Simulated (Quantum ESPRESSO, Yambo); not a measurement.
## Levels of theory for the gap of MoS2 monolayer

A free-standing MoS2 monolayer (symmetry P-6m2, slab cell 16.1 Å high): one geometry, one set of PBE (pw.x of Quantum ESPRESSO, ONCV potentials, no spin-orbit coupling) orbitals, self-energies from Yambo (6×6×1 Γ-centred k mesh, bands 2 to 94 and a 6 Ry block in the screening, 94 bands in G with the Bruneval-Gonze terminator, plasmon pole fitted at 27.2 eV, slab-truncated Coulomb interaction, stochastic integration of W near q = 0).

The layer was cut from Materials Project entry mp-1018809 and relaxed with PBE+D3(BJ) in a cell 16.1 Å high, with the Coulomb interaction truncated along z.

```
level                                                     gap K → K (eV)      rough Yambo cost
--------------------------------------------------------  --------------  --------------------
PBE (Quantum ESPRESSO)                                              1.78                     –
exchange only (Hartree-Fock self-energy on PBE orbitals)            6.51  about 1/7 (6 states)
G0W0@PBE, plasmon pole                                              2.58          1 (6 states)
```

Bare exchange has no screening and gives the widest gap.

Costs are rough ratios of core time on shared machines.

Convergence of the G0W0 settings was not tested.

Spin-orbit splittings are left out.
